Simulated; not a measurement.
From formation energies to a reaction energy: CdF

The calculation used an electronic-structure code, DFT PBE, scalar-relativistic, plane waves, PAW. All cells share a 420 eV cutoff and Γ-centred k meshes spaced at most about 0.3 Å⁻¹ (about 0.25 or finer for metals, 2π included). No spin polarisation.

Energies over the elements count from the elements' standard structures at the same level (F₂ as a molecule), with no fitted energy shifts.

All energies are static (0 K, no zero-point motion). In CdF R-3m an odd number of electrons in the primitive cell allows no gap without spin; a larger cell or a magnetic state could open one.

A trial structure of CdF (reached from: close-packed anion layers stacked A, repeated with a shift to B; relaxed: space group R-3m (No. 166), a = 3.199 Å, c = 11.083 Å) has a formation energy of -1.279 eV/atom. At its composition the lowest mixture among the elements and 1 reference phase computed alike (others may be missing) consists of these:

| phase | source | ΔE_f (eV/atom) |
| --- | --- | --- |
| Cd (solid) | element | -0.003 |
| CdF2 (Fm-3m) | Materials Project | -2.177 |

The lowest database cell of Cd (-0.003) lies slightly below the reference, hence the non-zero entry.

Problem. Write the balanced decomposition and find its energy per atom, per formula unit and per mole of formula units.

Solution. Balancing Cd and F gives 2 CdF → Cd + CdF2. The left side holds 4 atoms, and the products take 1/4 (Cd) and 3/4 (CdF2) of them. The mixture therefore lies at 1/4 × (-0.003) + 3/4 × (-2.177) = -1.634 eV/atom. The reaction energy is -1.634 − (-1.279) = -0.355 eV/atom. Times 2 atoms that is -0.710 eV per CdF, and times 96.485 it is -69 kJ per mole of CdF. Decomposition is downhill, so the trial structure is unstable against this mixture.
